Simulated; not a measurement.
GaO in space group P6_3/mmc (No. 194; Ga on 4f, O on 4f) under volume change, plane-wave PAW PBE+D3(BJ), shape and atoms relaxed at each volume.

```csv
V (Å³/atom),E − E(relaxed) (meV/atom),P (GPa),gap on the k-mesh (eV)
12.021,25.2,8.12,0.94
12.417,9.8,4.52,0.89
12.814,2.1,1.86,0.90
13.210,0.0,0.00,0.96
13.606,1.6,-1.17,1.03
14.003,5.3,-1.80,1.10
14.399,10.1,-2.06,1.18
```

Question: What does a third-order Birch–Murnaghan fit give for V₀, B₀ and B′?

Answer: V₀ = 13.22 Å³/atom, B₀ = 48.2 GPa, B′ = 13.6.

The start of the workflow was typed in or built on a structure type; neither database checked (COD, Materials Project) lists it. Its standing as an ambient phase is unchecked. Symmetry was held in the PBE+D3(BJ) relaxation; whether a distortion lowers the energy is not shown. Scalar-relativistic: spin–orbit coupling is off unless named, which matters more the heavier the elements.

Potentials: the earlier of the program's two PAW sets.
